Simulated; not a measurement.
**Question.** ZrPbO₃ (cubic perovskite, space group No. 221) is relaxed with PBE (plane waves, PAW). What lattice parameters of the conventional cell result?

**Answer.** a = 4.186 Å.

**Question.** Is it a metal or does it have a gap at this level?

**Answer.** A gap of 2.33 eV, indirect.

Space group Pm-3m (cubic perovskite). The cell is a constructed one: a structure type filled with these elements; the Crystallography Open Database copy checked does not list it. COD files the formula under space group No. 38, 55, so this cell is another polymorph or a model. Whether it is the stable phase at ambient conditions was not checked. The PBE relaxation kept the symmetry of its start; its stability against distortions is not shown here. No spin polarisation was allowed. Scalar-relativistic: spin–orbit coupling is off unless named, which matters more the heavier the elements.

Potentials: the later of the program's two PAW sets.
